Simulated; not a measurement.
Computed with DFT PBE, scalar-relativistic, plane waves, PAW. All cells share a 420 eV cutoff and Γ-centred k meshes spaced about 0.3 Å⁻¹ or finer (0.25 for metals, 2π included). No spin polarisation in the final relaxations.

These are static total energies at zero pressure. All come from trial cells, and lower structures may exist.

Question: Which of these relaxed structures of LuH2 is the lowest in energy?
1.

```
CELL_PARAMETERS angstrom
3.37605 0.00000 0.00000
0.00000 3.37605 0.00000
0.00000 0.00000 5.35575
ATOMIC_POSITIONS crystal
Lu 0.00000 0.50000 0.73731
Lu 0.50000 0.00000 0.26269
H 0.00000 0.00000 0.00000
H 0.50000 0.50000 0.00000
H 0.00000 0.50000 0.33553
H 0.50000 0.00000 0.66447
```

2.

```
CELL_PARAMETERS angstrom
0.00000 2.50971 2.50971
2.50971 0.00000 2.50971
2.50971 2.50971 0.00000
ATOMIC_POSITIONS crystal
Lu 0.00000 0.00000 0.00000
H 0.25000 0.25000 0.25000
H 0.75000 0.75000 0.75000
```

3.

```
CELL_PARAMETERS angstrom
3.52728 0.00000 0.00000
-1.76364 3.05472 0.00000
0.00000 0.00000 6.17366
ATOMIC_POSITIONS crystal
Lu 0.33333 0.66667 0.01357
Lu 0.66667 0.33333 0.51357
H 0.00000 0.00000 0.42998
H 0.00000 0.00000 0.92998
H 0.33333 0.66667 0.66335
H 0.66667 0.33333 0.16335
```

Answer: 2. It has the fluorite type, space group Fm-3m (No. 225); the next, 3, with space group P6_3mc (No. 186), lies 186 meV/atom higher. Counting H atoms around Lu (those within 1.25 times the shortest such distance or 1.15 times the sum of covalent radii), the lowest has Lu 8 and the next has Lu 7.

With hydrogen, zero-point motion can shift such differences by 10 meV/atom or more. A magnetic state wasn't ruled out in cells without spin, among them Fm-3m. With atoms moved at random, Fm-3m came back. Without a clear test, and held by symmetry: P6_3mc and P4/nmm. The Fm-3m cell has the structure into which a cell as deposited in COD relaxes. Some structure types and database cells were kept out of the candidates from the start, so a known form may be missing.

Cost: 8 of the runs behind this (PBE cell relaxation; inputs of 3 to 6 atoms) needed 25 s to 4.6 min of wall time each (median 48 s), on one thread of Intel Xeon at 2.5 GHz (Skylake/Cascade Lake). Launch command: `dft run input.yaml --threads 1 --pin off --max-ram 2560MiB --backend cpu --events-out ev --progress --plain --runs-dir out`. The hosts were shared, and the program was a development build.
